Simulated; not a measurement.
## Guessed and relaxed cells of Zr₂O

Recipe of this trial structure of Zr₂O: random cell by space group and Wyckoff sites (P6/mmm, No. 191). The dimensions are guesses.

start.cif

```cif
data_structure
_symmetry_space_group_name_H-M 'P6/mmm'
_symmetry_Int_Tables_number 191
_cell_length_a 3.7790
_cell_length_b 3.7790
_cell_length_c 6.7210
_cell_angle_alpha 90.000
_cell_angle_beta 90.000
_cell_angle_gamma 120.000
_cell_volume 83.12
loop_
_atom_site_label
_atom_site_type_symbol
_atom_site_symmetry_multiplicity
_atom_site_Wyckoff_symbol
_atom_site_fract_x
_atom_site_fract_y
_atom_site_fract_z
_atom_site_occupancy
Zr1 Zr 4 h 0.33333 0.66667 0.68146 1
O1 O 2 c 0.33333 0.66667 0.00000 1
```

The calculation used DFT PBE, scalar-relativistic, plane waves, PAW. Cutoff 420 eV, Gaussian smearing, Γ-centred meshes. Cell and atoms relax first on a coarse mesh and then on a finer one. In between, the cell is made exact in the group found at 0.06 Å. In metals the finer mesh still leaves noise of several meV/atom or more. The steps can't lower the symmetry of their start. No spin polarisation in the relaxation; trial moments died out in a coarse test.

end.cif

```cif
data_structure
_symmetry_space_group_name_H-M 'P6/mmm'
_symmetry_Int_Tables_number 191
_cell_length_a 5.2869
_cell_length_b 5.2869
_cell_length_c 6.8432
_cell_angle_alpha 90.000
_cell_angle_beta 90.000
_cell_angle_gamma 120.000
_cell_volume 165.65
loop_
_atom_site_label
_atom_site_type_symbol
_atom_site_symmetry_multiplicity
_atom_site_Wyckoff_symbol
_atom_site_fract_x
_atom_site_fract_y
_atom_site_fract_z
_atom_site_occupancy
Zr1 Zr 4 h 0.33333 0.66667 0.71819 1
O1 O 2 c 0.33333 0.66667 0.00000 1
```

The symmetry stays P6/mmm (No. 191). The volume per atom grows by 99.3 %, from 13.9 to 27.6 Å³. The shortest distance goes from 2.14 Å (Zr–O) to 1.93 Å (Zr–O). The ratio c/a of the conventional cell changes by a factor of 0.73. The energy falls by about 2.9 eV/atom (the start's value is from the coarse mesh).

```yaml
Volume_per_atom: 27.61 Å³
Density: 3.98 g/cm³
Formation_energy: −0.36 eV/atom
Gap_on_the_12×12×6_mesh_of_the_6-atom_cell: 0 eV (a metal)
```

Energies over the elements count from the elements' standard structures at the same level (O₂ as a molecule), with no fitted energy shifts.

The last run used Gaussian smearing of 0.10 eV. A structure relaxed within its symmetry needn't be a true minimum. In all, the 3 runs took 2 min on 1 thread of Intel(R) Xeon(R) 6975P-C (Granite Rapids), on a shared host. Another cell of Zr2O relaxed alike, in Pn-3m (a Materials Project cell), lies 1.22 eV/atom lower, so this cell isn't the stable form at this level.
